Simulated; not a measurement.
**Relaxing an invented WCl₅ structure**

The calculation used an electronic-structure code, DFT PBE, scalar-relativistic, plane waves, PAW. Cutoff 420 eV, Gaussian smearing, Γ-centred meshes. Cell and atoms relax first on a coarse mesh, the cell is then made exact in the group found at 0.06 to 0.08 Å, and last on a converged mesh; the steps can't lower the symmetry of their start. A test start found moments, so the last steps have collinear spin.

Recipe of this trial structure of WCl₅: random cell by space group and Wyckoff sites (I4, No. 79). Lengths were set from tabulated atomic sizes, so they are only a guess.

Space group I4 (No. 79). a = 6.944 Å, b = 6.944 Å, c = 6.808 Å, α = 90.00°, β = 90.00°, γ = 90.00°
```csv
atom,site,symmetry,x,y,z
W,2a,4..,0.0000,0.0000,0.1815
Cl,8c,1,0.3651,0.1971,0.1980
Cl,2a,4..,0.0000,0.0000,0.7538
```

Energies over the elements count from the elements' standard structures at the same level (Cl₂ as a molecule), with no fitted energy shifts.

Problem. Describe the relaxed structure.

Solution. The symmetry stays I4 (No. 79). The volume per atom grows by 46.6 %, from 27.4 to 40.1 Å³. The shortest distance goes from 2.33 Å (Cl–Cl) to 2.19 Å (W–Cl). The end is written in a standard setting, so origin, axes and order of atoms can differ from the start's. Conventional cell: a = 7.977 Å, c = 7.565 Å. Around W lie 5 Cl at 2.19–2.30 Å; Cl on a site of symmetry 1 has 1 W at 2.30 Å; around Cl on a site of symmetry 4 lies 1 W at 2.19 Å.

```yaml
crystal:
  lattice:
    - [-3.98868, 3.98868, 3.78239]
    - [3.98868, -3.98868, 3.78239]
    - [3.98868, 3.98868, -3.78239]
  atoms:
    - { symbol: W, position: [0.11149, 0.11149, 0.00000] }
    - { symbol: Cl, position: [0.25550, 0.46821, 0.32675] }
    - { symbol: Cl, position: [0.14146, 0.92875, 0.67325] }
    - { symbol: Cl, position: [0.46821, 0.14146, 0.21271] }
    - { symbol: Cl, position: [0.92875, 0.25550, 0.78729] }
    - { symbol: Cl, position: [0.82199, 0.82199, 0.00000] }
```

Problem. How does it come out in energy, and is it a metal?

Solution. The formation energy is −0.851 eV/atom, the gap on the 8×8×8 mesh of the 6-atom cell is 0.39 eV and the net moment per atom is 0.17 μB. The moment by site is W 0.5 μB.

The last run used collinear spin and Gaussian smearing of 0.02 eV. Weakly bound directions are ill-defined at this level, which has no dispersion term. Spin–orbit coupling, which can matter for W, is left out. Kohn–Sham gaps at this level usually fall short of measured ones. Another magnetic order may lie lower. Small gaps are read on the mesh alone, and bands can cross between its points. Symmetry constrained the relaxation, so the result can be a saddle point. Another cell of the same search, in P-1, lies 47 meV/atom lower, so this cell isn't the stable form at this level. Site moments count only spheres around the atoms; the net moment includes the space between them.

Wall time of the runs, where recorded: PBE single point (6 atoms), 26 s on one thread; PBE cell relaxation (4 runs, 6 to 12 atoms), 54 s to 13 min each on 1 to 4 threads. They ran on Intel Xeon at 2.7 GHz. Launch command of the longest: `dft run input.yaml --threads 1 --pin off --max-ram 2560MiB --backend cpu --events-out ev --progress --plain --runs-dir out`. The times give a sense of scale, and aren't a controlled comparison. The hosts were shared, and the program was a development build.
